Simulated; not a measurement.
**ZrAs (antiNiAs structure)**

The computed numbers are results of PBE, scalar-relativistic (no spin polarisation) in a plane-wave PAW code at 420 eV, 10×10×6 k-mesh, Gaussian smearing of 0.05 eV. The datasets are the program's generated set soft_2.

```xyz
4
Lattice="3.7646 0.0000 0.0000 -1.8823 3.2603 0.0000 0.0000 0.0000 6.6959" Properties=species:S:1:pos:R:3 pbc="T T T"
Zr    0.0000    2.1735    1.6740
Zr    1.8823    1.0868    5.0219
As    0.0000    0.0000    0.0000
As    0.0000    0.0000    3.3479
```

The cell came from substitution into a structure type; whether the compound takes it is for experiment to say.

The cell has space group P6_3/mmc (read at 0.01 Å). In it the stress is -0.01, -0.01, 0.04, 0.00, 0.00, 0.00 GPa and the largest force component 0.000 eV/Å. Each change below starts from this cell, without further relaxation. Stress is in GPa, positive in compression, in the order xx, yy, zz, yz, xz, xy; energies are counted from the cell above and are free energies with the smearing's entropy, which match forces and stress in a metal.

What happens when atom 4 (As) is moved by 0.12 Å along y?

The energy changes by 57.3 meV per cell, and the force on it along the shift is -0.956 eV/Å (−F/u = 7.96 eV/Å²). Stress: 0.18, 0.33, 0.51, -0.40, 0.00, 0.00.
| atom | Fx (eV/Å) | Fy | Fz |
| --- | --- | --- | --- |
| Zr1 | 0.000 | 0.511 | -0.105 |
| Zr2 | 0.000 | 0.411 | 0.090 |
| As3 | 0.000 | 0.034 | -0.001 |
| As4 | 0.000 | -0.956 | 0.015 |
In a harmonic crystal the energy would rise by −½F·u = ½ × 7.96 × 0.12² eV = 57.3 meV, which matches.

What happens when atom 1 (Zr) is moved by 0.20 Å along y?

The energy changes by 127.3 meV per cell, and the force on it along the shift is -1.174 eV/Å (−F/u = 5.87 eV/Å²). Stress: 2.36, -1.17, 1.23, 0.00, 0.00, 0.00.
| atom | Fx (eV/Å) | Fy | Fz |
| --- | --- | --- | --- |
| Zr1 | 0.000 | -1.174 | 0.000 |
| Zr2 | 0.000 | -0.111 | 0.000 |
| As3 | 0.000 | 0.642 | -0.188 |
| As4 | 0.000 | 0.642 | 0.188 |
In a harmonic crystal the energy would rise by −½F·u = ½ × 5.87 × 0.20² eV = 117.4 meV, close to the run's value; the rest is anharmonic or numerical.

What stress follows from an engineering strain of 1 % in xz, atoms carried along?

0.01, 0.00, 0.05, 0.00, -0.46, 0.00 GPa; the energy changes by 1.2 meV per cell.
The change of the stress over the strain gives a clamped-atom stiffness of about 46 GPa for this component.
In a harmonic crystal the energy would rise by V(½Cε² − σ₀ε), with σ₀ the stress of the unstrained cell, = 1.2 meV, which matches.

A single strain component, atoms carried along, gave the stress 0.00, 0.03, 0.08, 0.00, 0.00, -1.27. Which component, and about how large?

An engineering strain of 2 % in xy; the energy changes by 6.5 meV per cell.

All atoms and the cell are disturbed at random:
```
CELL_PARAMETERS angstrom
3.76401 -0.00703 0.05219
-1.88809 3.27816 -0.05137
0.09283 -0.05191 6.68928
ATOMIC_POSITIONS crystal
Zr 0.33810 0.68030 0.25110
Zr 0.65735 0.32629 0.75241
As 0.00416 0.00818 0.99857
As 0.00040 0.98522 0.49792
```
Give the energy change, the stress and the forces.

54.3 meV per cell; stress 0.91, -1.07, 0.37, 0.61, -1.69, 0.24 GPa.
```tsv
atom	Fx (eV/Å)	Fy	Fz
Zr1	0.260	-0.419	-0.259
Zr2	0.320	0.109	-0.220
As3	-0.144	-0.161	0.174
As4	-0.436	0.471	0.305
```

All atoms and the cell are disturbed at random:
```
CELL_PARAMETERS angstrom
3.77601 -0.01452 -0.03781
-1.90058 3.37884 -0.00428
-0.06726 -0.04762 6.59065
ATOMIC_POSITIONS crystal
Zr 0.37446 0.69218 0.26979
Zr 0.62140 0.31345 0.73165
As 0.03007 0.01367 0.99494
As 0.97407 0.98070 0.50362
```
Give the energy change, the stress and the forces.

452.9 meV per cell; stress 3.05, -3.85, 3.61, 1.88, 3.56, 3.81 GPa.
```tsv
atom	Fx (eV/Å)	Fy	Fz
Zr1	-1.349	-1.035	-1.413
Zr2	1.160	0.546	0.604
As3	-0.686	-0.302	0.677
As4	0.875	0.791	0.132
```

Cost: 7 timed runs behind this (PBE single point; inputs of 4 atoms) took 12 to 38 s of wall time each (median 29 s), on 2 threads of Arm Neoverse V2. Launch command: `dft run input.yaml --threads 2 --pin off --max-ram 2662MiB --backend cpu --events-out ev --progress --plain --runs-dir out`. The hosts were shared, so the times are rough. The program was a development build.
